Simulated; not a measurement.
**ThZr3**

Level of theory: DFT, PBEsol, scalar-relativistic, no spin polarisation; plane waves to 420 eV with PAW datasets, 12×12×4 k-mesh, Gaussian smearing of 0.05 eV. The datasets are the program's generated set soft_2.

```xyz
4
Lattice="3.2577 0.0000 0.0000 -1.6288 2.8212 0.0000 0.0000 0.0000 10.5812" Properties=species:S:1:pos:R:3 pbc="T T T"
Th    0.0000    0.0000    0.0000
Zr    0.0000    0.0000    5.2906
Zr    1.6288    0.9404    2.7795
Zr    1.6288    0.9404    7.8017
```

The chain of runs began from a structure of the Materials Project database, expanded in volume; all values here are this work's own. Such entries can be computed or ordered models and not known phases.

Task: Which orbitals carry the states at the Fermi level, and how many states are there?

Result: Within 0.1 eV of it: Zr 4d 59 %, Th 6d 21 %, Th 5f 12 % (shares among the projected shells; no valence p shell of Zr is among them; no valence p shell of Th is among them). The density of states at the Fermi level is about 4.4 states/eV per cell, averaged over 0.3 eV.

Density of states (tetrahedra, averaged over 0.4 eV; states/eV per cell of 4 atoms; energy in eV from the Fermi level; projections on Löwdin-orthogonalised atomic orbitals, summed over sites):

```csv
E,total,Zr 4d,Th 5f,Th 6d,Zr 5s,Th 7s
-5.25,0.1,0.0,0.0,0.0,0.1,0.0
-4.85,0.3,0.0,0.0,0.0,0.2,0.0
-4.45,0.3,0.0,0.0,0.0,0.3,0.0
-4.05,0.5,0.0,0.0,0.0,0.4,0.0
-3.65,0.7,0.1,0.0,0.0,0.5,0.1
-3.25,1.4,0.4,0.0,0.2,0.7,0.1
-2.85,3.5,1.3,0.0,0.9,0.9,0.2
-2.45,4.7,2.4,0.1,1.1,0.7,0.2
-2.05,5.1,3.2,0.1,0.9,0.5,0.2
-1.65,4.7,3.0,0.1,0.9,0.3,0.2
-1.25,4.6,3.2,0.2,0.8,0.2,0.1
-0.85,5.8,3.9,0.3,1.0,0.2,0.1
-0.45,5.7,3.8,0.4,1.0,0.2,0.1
-0.05,4.2,2.4,0.5,0.8,0.2,0.1
0.35,5.4,3.6,0.6,0.8,0.2,0.1
0.75,6.8,4.8,0.8,0.6,0.3,0.1
1.15,6.7,4.6,0.7,0.7,0.2,0.1
1.55,6.7,4.3,1.1,0.6,0.2,0.1
1.95,8.0,3.8,2.9,0.8,0.1,0.1
2.35,8.3,2.4,4.8,0.6,0.1,0.0
2.75,6.0,2.0,3.2,0.4,0.1,0.1
3.15,6.2,2.3,3.1,0.5,0.1,0.1
3.55,5.5,1.9,3.2,0.3,0.1,0.0
3.95,10.8,2.6,7.3,0.6,0.1,0.0
4.35,5.4,2.7,1.9,0.4,0.1,0.0
4.75,7.2,4.8,1.4,0.6,0.2,0.1
```

For elements this heavy, spin–orbit coupling would shift levels and gaps; it isn't included here.

The PBEsol single point behind this (4 atoms in its input) took 37 s of wall time on 4 threads (processor not recorded). Command: `dft run input.yaml --threads 4 --pin off --max-ram 4096MiB --backend cpu --events-out ev --progress --plain --runs-dir out`. The program was a development build.
